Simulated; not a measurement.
Input:

Input:
```yaml
crystal:
  lattice:
    - [3.2047832874, 0.0, 0.0]
    - [-1.6023916437, 2.7754237405, 0.0]
    - [0.0, 0.0, 5.0673249083]
  atoms:
    - { symbol: Hf, position: [0.3333333333, 0.6666666667, 0.75] }
    - { symbol: Hf, position: [0.6666666667, 0.3333333333, 0.25] }
kpoints:
  mp_grid: { grid: [15, 15, 8] }
  band_path:
    path:
      - [[0.0, 0.0, 0.0], [0.5, 0.0, 0.0], [0.3333333333, 0.3333333333, 0.0], [0.0, 0.0, 0.0], [0.0, 0.0, 0.5], [0.5, 0.0, 0.5], [0.3333333333, 0.3333333333, 0.5], [0.0, 0.0, 0.5]]  # Γ-M-K-Γ-A-L-H-A
      - [[0.5, 0.0, 0.5], [0.5, 0.0, 0.0]]  # L-M
      - [[0.3333333333, 0.3333333333, 0.5], [0.3333333333, 0.3333333333, 0.0]]  # H-K
    npoints: 12
basis: { xc_grid: 2 }
hamiltonian:
  xc: pbe
  pseudopotentials: { kind: paw }
scf:
  n_extra_bands: 8
  convergence: { dr2_threshold: 0.0000000001 }
  occupations: { method: gaussian, width: 0.1 }
checkpoint: { write: metal.run }
output:
  forces: true
  stress: true
  eigenvalues: true
  cutoff_correction: 700 eV
  dos:
    e_range: [-15.0, 12.0]
    de: 0.05
    nscf_kmesh: { grid: [22, 22, 12] }
    projected: { site_lists: { cell: [Hf] } }
```

Output (shortened):

```
Pseudopotential: Hf, paw, valence charge 26
Functional definition: PBE
Crystal: 2 atoms, lattice volume = 45.072 Å³
Basis set: ecut = 420 eV, 881 PW (Γ), exchange–correlation on 48×48×72 points (8 copies of the dense FFT grid, shifted against one another)
Bands: 34, of which v1, the nominal top of the filled ones, is band 26 counted from 1 (25 counted from 0)
Symmetry: 24 space group operations
Space group: P63/mmc (ITA 194), of the structure as read, at distance tolerance 3.6e-5 Å
k-points: 135 of 1800
SCF iter   1: F=—  HF=-31442.727955 eV  |F-HF|=—  |Δ(HF+E_count)|=         —  Δρ=3.15e-3  dr2=2.35e-3  ethr=1.77e-3  ⟨swp⟩=4.7  Hψ=15226  notcnv=0  defer=30
preconditioner: auto → Kerker (q_TF=auto, 2.794 Å⁻¹)
SCF iter   2: F=—  HF=-31442.728216 eV  |F-HF|=—  |Δ(HF+E_count)|=   2.60e-4  Δρ=1.98e-3  dr2=1.03e-3  ethr=4.52e-6  ⟨swp⟩=2.1  Hψ=6681  notcnv=0  defer=44
SCF iter   3: F=—  HF=-31442.728396 eV  |F-HF|=—  |Δ(HF+E_count)|=   1.81e-4  Δρ=3.17e-4  dr2=4.03e-5  ethr=1.99e-6  ⟨swp⟩=3.0  Hψ=7804  notcnv=0  defer=44
SCF iter   4: F=—  HF=-31442.728397 eV  |F-HF|=—  |Δ(HF+E_count)|=   7.82e-7  Δρ=1.73e-4  dr2=8.02e-6  ethr=7.74e-8  ⟨swp⟩=2.0  Hψ=7844  notcnv=0  defer=44
SCF iter   5: F=—  HF=-31442.728389 eV  |F-HF|=—  |Δ(HF+E_count)|=   8.04e-6  Δρ=5.59e-5  dr2=8.52e-7  ethr=1.54e-8  ⟨swp⟩=2.0  Hψ=6754  notcnv=0  defer=44
SCF iter   6: F=—  HF=-31442.728395 eV  |F-HF|=—  |Δ(HF+E_count)|=   6.22e-6  Δρ=1.36e-5  dr2=5.14e-8  ethr=1.64e-9  ⟨swp⟩=2.0  Hψ=7848  notcnv=0  defer=44
SCF iter   7: F=—  HF=-31442.728395 eV  |F-HF|=—  |Δ(HF+E_count)|=   1.66e-8  Δρ=2.84e-6  dr2=3.84e-9  ethr=9.89e-11  ⟨swp⟩=2.1  Hψ=7847  notcnv=0  defer=44
SCF iter   8: F=—  HF=-31442.728395 eV  |F-HF|=—  |Δ(HF+E_count)|=  8.29e-10  Δρ=7.15e-7  dr2=2.52e-10  ethr=7.38e-12  ⟨swp⟩=2.0  Hψ=7808  notcnv=0  defer=44
SCF iter   9: F=-31442.728395 eV  HF=-31442.728395 eV  |F-HF|=1.46e-11  |Δ(HF+E_count)|=  8.73e-11  Δρ=1.97e-7  dr2=1.22e-11  ethr=1.00e-12  ⟨swp⟩=8.6  Hψ=21222  notcnv=0
SCF 1 converged in 9 iterations: F = -31442.728395 eV  dr2 = 1.22e-11
NSCF: frozen V_eff on 111 k-points
NSCF: frozen V_eff on 364 k-points
SCF converged after 9 iterations
Free energy (F): -31442.728395 eV
Harris-Foulkes:  -31442.728395 eV  (|F-HF|=1.46e-11)
Internal energy: -31442.721232 eV  (E = F + TS)
E sigma→0 (E₀):  -31442.724813 eV
Entropy (-TS):   -0.007164 eV (-3.582 meV/atom)
Estimated correction to a cutoff of 700 eV: -0.002514 eV
Fermi energy:    19.755700 eV
--- Per-component energies (eV) ---
  E_band       = 63.379898
  E_kinetic    = 847.899723
  E_local      = -10181.625292  (includes V_loc(G=0)·N_el)
  E_nonlocal   = -2488.745901
  E_hartree    = 4787.044031
  E_xc         = -600.128759
  E_vxc        = -532.252920  (∫ρ·V_xc dr)
  E_paw        = -13855.524624  (= ΣΔE_a)
  E_vpaw       = 2844.016105  (= ΣTr[D̂ρ^β])
  E_aug_tail   = -0.000002  (compensation charges beyond the density's cutoff)
  E_ewald      = -9951.640408
  E_smearing   = -0.007164  (= −TS)
  E_closure    = 0.000000  (closes the sum)
  Σ components = -31442.728395   (vs F -31442.728395, Δ=0.00e0)
  [band-id]    e_kinetic+e_local+e_nonlocal+2·e_hartree+e_vxc+e_vpaw+e_augmentation_tail = 63.379776   (vs E_band 63.379898, Δ=-1.22e-4)
--- Forces (eV/Å), atoms counted from 1 ---
  atom   1  Hf     0.00000000     0.00000000     0.00000000
  atom   2  Hf     0.00000000     0.00000000     0.00000000
  max |Σ_I F_I| component: 5.55e-17 eV/Å
--- Stress (GPa, compression-positive) ---
        0.001088       0.000000       0.000000
        0.000000       0.001088       0.000000
        0.000000       0.000000      -0.000363
  P = ⅓ Tr σ = 0.0006 GPa (0.006 kbar)
--- Band table (eV; the first three rows and the last of 135) ---
  k-point 0: bands = ["-42.1860", "-42.1168", "-11.3175", "-10.5904", "-10.5904", "-10.4676", "-10.4644", "-10.4644", "7.8445", "7.8790", "7.8790", "7.8797", "7.8797", "7.8801", "7.8869", "7.8911", "7.8911", "7.8983", "7.9171", "7.9171", "7.9596", "7.9632", …
  k-point 1: bands = ["-42.1834", "-42.1194", "-11.2872", "-10.5857", "-10.5857", "-10.5023", "-10.4693", "-10.4693", "7.8451", "7.8700", "7.8700", "7.8817", "7.8828", "7.8865", "7.8865", "7.8908", "7.8908", "7.8999", "7.9199", "7.9199", "7.9598", "7.9630", …
  k-point 2: bands = ["-42.1759", "-42.1270", "-11.2001", "-10.5998", "-10.5721", "-10.5721", "-10.4830", "-10.4830", "7.8471", "7.8638", "7.8638", "7.8746", "7.8776", "7.8776", "7.8859", "7.9011", "7.9026", "7.9026", "7.9238", "7.9238", "7.9601", "7.9626", …
  k-point 134: bands = ["-42.1124", "-42.1124", "-11.1169", "-11.1169", "-10.9094", "-10.9094", "-10.5993", "-10.5993", "7.8754", "7.8754", "7.8781", "7.8781", "7.8897", "7.8897", "7.8962", "7.8962", "7.8966", "7.8966", "7.9009", "7.9009", "7.9419", "7.9419", …
```

Cost: about 30 core-seconds (a rough figure) on shared cores.

Space group P6_3/mmc (hcp (Mg type)). The cell was relaxed with PBE under the symmetry of its start. No spin polarisation was allowed. Scalar-relativistic: spin–orbit coupling is off unless named, which matters more the heavier the elements.

Potentials: the later of the program's two PAW sets.

The program is a plane-wave DFT code.
